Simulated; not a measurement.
**WF and its competing phases**

Theory: DFT PBE, scalar-relativistic, plane waves, PAW. All cells share a 420 eV cutoff and Γ-centred k meshes spaced at most about 0.3 Å⁻¹ (about 0.25 or finer for metals, 2π included). No spin polarisation.

Formation energies are uncorrected and refer to the elements' standard structures at the same level (F₂ as a molecule).

All energies are static (0 K, no zero-point motion). Weakly bound directions are ill-defined at this level, which has no dispersion term (WF P6_3/mmc, WF6 Pnma). These runs have no spin–orbit coupling, which can matter for W. A magnetic state wasn't ruled out in cells without spin, among them WF P6_3/mmc.

The competitors are the elements and 2 reference phases of this chemical system (from databases or known types: WF4, WF6), relaxed at the same level; other known phases may be missing.

The candidate was reached from: InSe type (P6_3/mmc).

```xyz
8
Lattice="2.8067 0.0000 0.0000 -1.4034 2.4307 0.0000 0.0000 0.0000 17.8508" Properties=species:S:1:pos:R:3 pbc="T T T"
W     0.0000    1.6205    3.1535
W     1.4034    0.8102   12.0789
W     0.0000    1.6205    5.7719
W     1.4034    0.8102   14.6973
F     0.0000    1.6205   10.5556
F     1.4034    0.8102    1.6302
F     0.0000    1.6205   16.2206
F     1.4034    0.8102    7.2952
```

The lowest competing mixture at this composition:

| phase | space group | source | share of atoms | ΔE_f (eV/atom) |
| --- | --- | --- | --- | --- |
| W | - | element | 0.4167 | 0.000 |
| WF6 | Pnma (No. 62) | Materials Project | 0.5833 | -2.724 |

Question: What are the hull's energy here, the candidate's formation energy and its margin?

Answer: The hull lies at -1.589 eV/atom, the weighted sum of the last column. The candidate has -0.730 eV/atom, which is 0.86 eV/atom above it. The candidate matches no cell in the subsets of the Crystallography Open Database and the Materials Project at hand. The margin is far too high for a likely synthesis.
